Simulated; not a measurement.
Ti$_{2}$NO$_{2}$:
```yaml
crystal:
  lattice:
    - [2.97852, 0.00000, 0.00000]
    - [-1.48926, 2.57947, 0.00000]
    - [0.00000, 0.00000, 35.00000]
  atoms:
    - { symbol: O, position: [0.33333, 0.66667, 0.43733] }
    - { symbol: Ti, position: [0.66667, 0.33333, 0.46395] }
    - { symbol: N, position: [0.00000, 0.00000, 0.50000] }
    - { symbol: Ti, position: [0.33333, 0.66667, 0.53605] }
    - { symbol: O, position: [0.66667, 0.33333, 0.56267] }
```
The layer is periodic in x and y and isolated along z.

In-plane strain on the r²SCAN+D4-relaxed layer, atoms relaxed; plane-wave PAW r²SCAN+D4. Strained cells keep their symmetry and size, so buckling under compression is not allowed. In the -1 / 0 row the Ti atoms slid sideways off their symmetric sites, which lowered the energy below that of the unstrained layer; all other rows, withheld ones too, stay on the undistorted structure.

| strain x / y (%) | ΔE (meV/atom) | tension xx (N/m) | tension yy (N/m) | thickness (Å) | work function (eV) |
|---|---|---|---|---|---|
| -4 / -4 | 60.4 | -17.14 | -17.14 | 4.54 | 6.01 |
| -2 / -2 | ___ | ___ | ___ | ___ | ___ |
| -1 / 0 | -1.0 | -2.38 | -3.63 | 4.40 | 5.64 |
| 0 / 0 | 0.0 | 0.01 | 0.01 | 4.39 | 5.72 |
| 1 / 0 | ___ | ___ | ___ | ___ | ___ |
| 2 / 2 | 13.0 | 6.44 | 6.44 | 4.30 | 5.53 |
| 4 / 4 | 49.5 | 11.84 | 11.84 | 4.22 | 5.35 |

**Question.** Some entries are withheld; supply them.

**Answer.** 
- 1 / 0, ΔE (meV/atom): 1.3
- 1 / 0, tension xx (N/m): 2.71
- 1 / 0, tension yy (N/m): 0.73
- 1 / 0, thickness (Å): 4.37
- 1 / 0, work function (eV): 5.68
- -2 / -2, ΔE (meV/atom): 14.4
- -2 / -2, tension xx (N/m): -7.85
- -2 / -2, tension yy (N/m): -7.85
- -2 / -2, thickness (Å): 4.46
- -2 / -2, work function (eV): 5.87

Space group P-3m1 (M2XT2 MXene (fcc sites)-type). The layer was typed in or built on a layer type; whether it exists free-standing was not checked. The r²SCAN+D4 relaxation kept the symmetry of its start; the negative ΔE at -1 / 0 shows that this symmetric structure is not the lowest in energy. The workflow began spin-polarised and lost its moments.

Potentials: the later of the program's two PAW sets.
